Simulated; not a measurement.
Data:

V3Ge:
```xyz
8
Lattice="4.7353 0.0000 0.0000 0.0000 4.7353 0.0000 0.0000 0.0000 4.7353" Properties=species:S:1:pos:R:3 pbc="T T T"
V      2.3677     1.1838     0.0000
V      2.3677     3.5515     0.0000
V      1.1838     0.0000     2.3677
V      3.5515     0.0000     2.3677
V      0.0000     2.3677     1.1838
V      0.0000     2.3677     3.5515
Ge     2.3677     2.3677     2.3677
Ge     0.0000     0.0000     0.0000
```
The run is spin-polarised, in the one order tried: ferromagnetic.

This is the r²SCAN-relaxed structure.

Task: All from r²SCAN (plane waves, PAW), unless another level is named. Give the Bader charges.

Result: V +0.47, Ge -1.41 e.

Space group Pm-3n (A15 (Cr3Si type)). The first step of the workflow began from a Materials Project structure, measured or hypothetical; the Crystallography Open Database files this formula in space group No. 223, but the cells were not matched. Whether it is the stable phase at ambient conditions was not checked. Symmetry was held in the r²SCAN relaxation; whether a distortion lowers the energy is not shown. The final state is ferromagnetic, the only order run, not a proven ground state. Other orbital occupations within this spin state were not tried.

Potentials: the later of the program's two PAW sets.
